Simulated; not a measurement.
SnO in space group Pmmn (No. 59; Sn on 2b, O on 2a) under volume change, the unnamed program at the PBE level (PAW), shape and atoms relaxed at each volume.

| V (Å³/atom) | E − E(relaxed) (meV/atom) | P (GPa) |
|---|---|---|
| 17.268 | 12.8 | 2.84 |
| 17.837 | (withheld) | (withheld) |
| 18.407 | 1.1 | 0.67 |
| 18.976 | 0.0 | 0.00 |
| 19.545 | 0.8 | -0.47 |
| 20.115 | (withheld) | (withheld) |
| 20.684 | 5.9 | -0.92 |

Complete the blanks.


- 17.837, E − E(relaxed) (meV/atom): 5.0
- 17.837, P (GPa): 1.61
- 20.115, E − E(relaxed) (meV/atom): 3.0
- 20.115, P (GPa): -0.76

What does a third-order Birch–Murnaghan fit give for V₀, B₀ and B′?

V₀ = 18.98 Å³/atom, B₀ = 18.4 GPa, B′ = 11.3.

The cell lies within 0.08 Å of space group P4/nmm, so the lower symmetry may be a remainder of the relaxation. Symmetry was held in the PBE relaxation. A crystal of weakly bound layers computed without a dispersion correction: the cell and the soft elastic constants depend strongly on that. Spin–orbit coupling is left out wherever it is not named.

Potentials: the later of the program's two PAW sets.
